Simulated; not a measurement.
Relaxed hypothetical Ga2O3 (space group P-3m1):

```
Ga2O3
1.0
    5.98629     0.00000     0.00000
   -1.49657     2.59214     0.00000
    0.00000     0.00000     6.97424
Ga O
4 6
Direct
  0.16667   0.66667   0.20002
  0.66667   0.66667   0.20002
  0.33333   0.33333   0.79998
  0.83333   0.33333   0.79998
  0.00000   0.00000   0.00000
  0.50000   0.00000   0.00000
  0.16667   0.66667   0.69515
  0.66667   0.66667   0.69515
  0.33333   0.33333   0.30485
  0.83333   0.33333   0.30485
```

The atoms are displaced by Q × the pattern below (from a DFPT mode at M = (0.5, 0.0, 0.0), largest move 1; Q in Å), at fixed cell. (q is in reciprocal vectors of the primitive cell; the cell shown is doubled to hold the pattern.)

```
atom       x       y      z
----  ------  ------  -----
Ga1    0.500  -0.866  0.000
Ga2   -0.500   0.866  0.000
Ga3    0.500  -0.866  0.000
Ga4   -0.500   0.866  0.000
O7     0.390  -0.676  0.000
O8    -0.390   0.676  0.000
O9     0.390  -0.676  0.000
O10   -0.390   0.676  0.000
```

Atoms not listed stay in place.

Computed with PBEsol (plane waves to 420 eV, PAW, scalar-relativistic). k mesh 13×13×5 (Γ-centred), Fermi-Dirac smearing 0.05 eV. Energies are smeared free energies. Ga2O3 was placed on the given prototype; in this space group it isn't among the measured cells at hand, so it is a hypothetical phase, unless it forms under other conditions; the measured ambient cells at hand have space group No. 12 or 33 or 167. Ga2O3 was relaxed with its symmetry unable to fall, and this structure is a saddle point: other modes, at Γ and M among others, are imaginary. The zero of ΔE is the undisplaced structure.

```
Q (Å)   ΔE (meV/cell)
------  -------------
-0.180            419
-0.150       withheld
-0.120            185
-0.090            103
-0.060             46
-0.030             11
0.000               0
0.030              11
0.060              46
0.090             103
0.120             185
0.150        withheld
0.180             419
```

Question: Fit an even polynomial form (powers 2, 4) to the given rows and predict ΔE at Q = -0.150.

Answer: Least squares on the 11 given rows: ΔE = (12730)·Q² + (6345)·Q⁴, in meV/cell with Q in Å; root-mean-square residual 0.3 meV/cell. At -0.150 the fit gives 290 meV/cell; the calculation gives 290 meV/cell, the same to the digits shown. The quadratic term alone would give 286 meV/cell.

(A displaced cell: forces are minus the slopes of the energy, force constants its curvatures, and phonons follow from these.)
